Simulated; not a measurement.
ZnF₂ (rutile), relaxed and computed with several functionals (plane waves, PAW).

```
functional  a (Å)  c (Å)  V (Å³/atom)  gap (eV)  B₀ by P(V) fit (GPa)
----------  -----  -----  -----------  --------  --------------------
LDA         4.631  3.088        11.03      3.45                   125
PBE         4.801  3.175        12.20      3.52                  89.1
PBEsol      4.717  3.129        11.60      3.45                   105
HSE06       4.741  3.142        11.77      6.10                   102
```

All cells were relaxed under the symmetry of their starts (and spin orders); stability against distortions was not tested throughout.

Potentials: the later of the program's two PAW sets.

The program is a plane-wave DFT code.
